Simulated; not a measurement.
MoN$_{2}$ (R3m), relaxed with PBE+D3(BJ) (plane waves, PAW): a = 2.9827 Å, b = 2.9827 Å, c = 13.3435 Å, α = 90.00°, β = 90.00°, γ = 120.00°.

- ΔH_f (eV/atom) = 0.48
- spin order, net moment (μB/atom) = ferromagnetic; net 0.31

### Question
The same phase is relaxed and computed with PBEsol in the same code. What are the cell and these values now?

### Answer
a = b = 2.9715 Å, c = 13.4617 Å, α = β = 90.00°, γ = 120.00°.

- ΔH_f (eV/atom) = 0.35
- spin order, net moment (μB/atom) = ferromagnetic; net 0.29

Spin orders computed, not proven ground states: MoN2, R3m (Mo on 3a, N on 3a, N on 3a) with PBE+D3(BJ) ferromagnetic; MoN2, R3m (Mo on 3a, N on 3a, N on 3a) with PBEsol ferromagnetic. Typed or built starts, not in the databases checked: MoN2, R3m (Mo on 3a, N on 3a, N on 3a). Weakly bound layers, chains or molecules computed without a dispersion correction, so cells and soft constants are ill determined: MoN2, R3m (Mo on 3a, N on 3a, N on 3a) with PBEsol. All cells were relaxed under the symmetry of their starts (and spin orders); stability against distortions was not tested throughout. Spin–orbit coupling is left out wherever it is not named.

Potentials: the earlier of the program's two PAW sets. The files were generated under PBE; for other functionals the program regenerates the frozen cores, and for LDA and PBEsol the local potential too.

The program is a plane-wave DFT code.

Formation energies count from the lowest solids of the elements computed at the same level, not from gases.
